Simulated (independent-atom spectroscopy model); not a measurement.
X-ray reflectivity of TiO₂ / Pt / LiNbO₃ / GaAs

Calculated: specular X-ray reflectivity by Parratt recursion with Névot-Croce roughness and Henke factors; no beam divergence or background; θ is the grazing angle of incidence, not 2θ. Photon energy 17479.3 eV; layers from the top.

```tsv
layer	density (g/cm³)	thickness (nm)	roughness of its top (nm)
TiO₂	4.21	6.27	0.55
Pt	19.63	15.8	0.61
LiNbO₃	4.32	21.5	0.31
GaAs	5.32	substrate	0.67
```

```
θ (°)  log₁₀ R
 0.06    -0.01
 0.07    -0.01
 0.08    -0.01
 0.09    -0.01
  0.1    -0.02
 0.11    -0.02
 0.12    -0.02
 0.13    -0.03
 0.14    -0.03
 0.15    -0.04
 0.16    -0.05
 0.17    -0.06
 0.18    -0.07
 0.19    -0.09
  0.2    -0.11
 0.21    -0.15
 0.22    -0.18
 0.23    -0.23
 0.24    -0.29
 0.25    -0.36
 0.26    -0.46
 0.27    -0.62
 0.28    -0.88
 0.29    -1.20
  0.3    -1.22
 0.31    -1.09
 0.32    -1.05
 0.33    -1.09
 0.34    -1.25
 0.35    -1.54
 0.36    -1.98
 0.37    -2.16
 0.38    -1.88
 0.39    -1.70
  0.4    -1.64
 0.41    -1.66
 0.42    -1.75
 0.43    -1.95
 0.44    -2.28
 0.45    -2.89
```

The reflectivity stays below one half from 0.25° on. Away from its ends the grid shows 2 minima deeper than 0.02 in log₁₀ R, and log₁₀ R is -2.9 at 0.45°.
